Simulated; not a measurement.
SiMo2C:
Space group P6₃/mmc (No. 194); a = b = 3.071 Å, c = 12.336 Å, α = β = 90.00°, γ = 120.00°

```
atom  site  symmetry       x       y       z
----  ----  --------  ------  ------  ------
Si      2d      -6m2  0.6667  0.3333  0.2500
Mo      4f       3m.  0.3333  0.6667  0.0931
C       2a      -3m.  0.0000  0.0000  0.0000
```

This is the PBEsol-relaxed structure.

Question: All from DFT-PBEsol with PAW potentials, unless another level is named. Give the electronic character.

Answer: metallic (no gap).

Question: And the density of states at the Fermi level?

Answer: 0.61 states/eV per atom (mean over ±0.08 eV).

Question: Give the formation energy from the elements (no fitted shifts).

Answer: -0.20 eV/atom.

Question: And the gap with spin–orbit coupling?

Answer: none (metallic).

Space group P6_3/mmc. The start of the workflow was typed in or built on a structure type; neither database checked (COD, Materials Project) lists it. Its standing as an ambient phase is unchecked. Symmetry was held in the PBEsol relaxation; its stability against distortions is not shown here. The run is not spin-polarised. The references are the lowest solids computed at this level, not always the standard phases. Spin–orbit coupling is left out wherever it is not named.

Potentials: the earlier of the program's two PAW sets. The files were generated under PBE; for other functionals the program regenerates the frozen cores, and for LDA and PBEsol the local potential too.
